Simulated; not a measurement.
A starting guess for C:

```yaml
crystal:
  lattice:
    - [4.79201, 0.00000, 0.00000]
    - [0.00000, 4.79201, 0.00000]
    - [0.00000, 0.00000, 4.79201]
  atoms:
    - { symbol: C, position: [0.00000, 0.00000, 0.00000] }
    - { symbol: C, position: [0.50000, 0.50000, 0.50000] }
    - { symbol: C, position: [0.17711, 0.17711, 0.17711] }
    - { symbol: C, position: [0.32289, 0.32289, 0.32289] }
    - { symbol: C, position: [0.17711, 0.82289, 0.82289] }
    - { symbol: C, position: [0.32289, 0.67711, 0.67711] }
    - { symbol: C, position: [0.82289, 0.17711, 0.82289] }
    - { symbol: C, position: [0.67711, 0.32289, 0.67711] }
    - { symbol: C, position: [0.82289, 0.82289, 0.17711] }
    - { symbol: C, position: [0.67711, 0.67711, 0.32289] }
```

Problem. What pressure and largest force component does r²SCAN in a plane-wave PAW code find here?

Solution. 0.3 GPa and 0.86 eV/Å.

Problem. Cell and atoms are relaxed under the start's symmetry. What changes?

Solution. The volume grows by 1.1 % and the energy changes by -4 meV/atom; space group Pn-3m. Structure at the end of this first relaxation, on a coarse k-mesh:
```yaml
crystal:
  lattice:
    - [4.80897, 0.00000, 0.00000]
    - [0.00000, 4.80897, 0.00000]
    - [0.00000, 0.00000, 4.80897]
  atoms:
    - { symbol: C, position: [0.00000, 0.00000, 0.00000] }
    - { symbol: C, position: [0.50000, 0.50000, 0.50000] }
    - { symbol: C, position: [0.17798, 0.17798, 0.17798] }
    - { symbol: C, position: [0.32202, 0.32202, 0.32202] }
    - { symbol: C, position: [0.17798, 0.82202, 0.82202] }
    - { symbol: C, position: [0.32202, 0.67798, 0.67798] }
    - { symbol: C, position: [0.82202, 0.17798, 0.82202] }
    - { symbol: C, position: [0.67798, 0.32202, 0.67798] }
    - { symbol: C, position: [0.82202, 0.82202, 0.17798] }
    - { symbol: C, position: [0.67798, 0.67798, 0.32202] }
```

The start of the workflow was typed in or built on a structure type; neither database checked (COD, Materials Project) lists it. It is not the phase usual at ambient conditions (space group No. 194, 227). The cell was relaxed with r²SCAN under the symmetry of its start; its stability against distortions is not shown here.

Potentials: the later of the program's two PAW sets.
